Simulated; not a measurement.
ScCuO₂ (R-3m), relaxed and computed with several functionals (plane waves, PAW).

```
functional  a (Å)   c (Å)  V (Å³/atom)  gap (eV)
----------  -----  ------  -----------  --------
PBEsol        [?]     [?]          [?]       [?]
PBE         3.244  17.145        13.02      2.24
r²SCAN      3.216  17.032        12.71      2.47
HSE06       3.223  17.055        12.78      3.63
LDA         3.167  16.757        12.13      2.18
```

Q: What belongs in the gaps?

A: 
- PBEsol, a (Å): 3.202
- PBEsol, c (Å): 16.933
- PBEsol, V (Å³/atom): 12.53
- PBEsol, gap (eV): 2.19

Standing as an ambient phase not checked: ScCuO2, R-3m (Sc on 3b, Cu on 3a, O on 6c). All cells were relaxed under the symmetry of their starts (and spin orders); stability against distortions was not tested throughout. Rows with no word on spin ran without spin polarisation.

Potentials: the later of the program's two PAW sets.

The program is a plane-wave DFT code.
